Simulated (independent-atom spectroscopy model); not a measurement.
# BaSb₁₂Ru₄: photoelectron survey

Material: BaSb₁₂Ru₄, density 8.057 g/cm³ (from a DFT-relaxed cell). Simulated survey. Each area is atoms × Dirac-Hartree-Slater cross section × dipole angular factor (unpolarised light) × TPP-2M mean free path, with flat transmission and tabulated elemental binding energies, so there are no chemical shifts. The TPP-2M gap parameter is set to 0, which shortens the paths if the solid is an insulator. At this photon energy non-dipole terms are ignored and TPP-2M is extrapolated. Listed are full shells bound by more than 14 eV, with kinetic energy above 150 eV and area above 1 % of the strongest (a doublet is listed only if both partners pass the cuts on binding and kinetic energy, and then whole if its stronger partner passes 1 %); Auger lines and the 2s levels of N, O and F are left out, and shallow levels are bands in real solids.

Input settings:

```yaml
task: "xps"
elements: ["Ba", "Sb", "Ru"]
counts: [1, 12, 4]
density: 8.057   # g/cm^3
photon_energy: 9251.7   # eV
source_analyser_angle: 45   # deg
valence_electrons: 94
tpp_gap_parameter: 0.0   # eV
```

Conditions: photon energy 9251.7 eV, 45° between source and analyser.

| binding energy (eV) | assignment | relative intensity |
| --- | --- | --- |
| 95.6 | Sb 4p | 7.6 |
| 153.2 | Sb 4s | 3.9 |
| 461.5 | Ru 3p3/2 | 4.3 |
| 483.3 | Ru 3p1/2 | 2.5 |
| 528.2 | Sb 3d5/2 | 6.5 |
| 537.5 | Sb 3d3/2 | 4.7 |
| 586.1 | Ru 3s | 3.9 |
| 766.4 | Sb 3p3/2 | 24.3 |
| 812.7 | Sb 3p1/2 | 14.2 |
| 940.0 | Sb 3s | 17.4 |
| 1063.0 | Ba 3p3/2 | 2.9 |
| 1137.0 | Ba 3p1/2 | 1.7 |
| 1293.0 | Ba 3s | 1.8 |
| 2838.0 | Ru 2p3/2 | 21.3 |
| 2967.0 | Ru 2p1/2 | 12.1 |
| 3224.0 | Ru 2s | 15.5 |
| 4132.0 | Sb 2p3/2 | 100.0 |
| 4380.0 | Sb 2p1/2 | 56.9 |
| 4698.0 | Sb 2s | 51.9 |
| 5247.0 | Ba 2p3/2 | 10.0 |
| 5624.0 | Ba 2p1/2 | 5.6 |
| 5989.0 | Ba 2s | 4.0 |
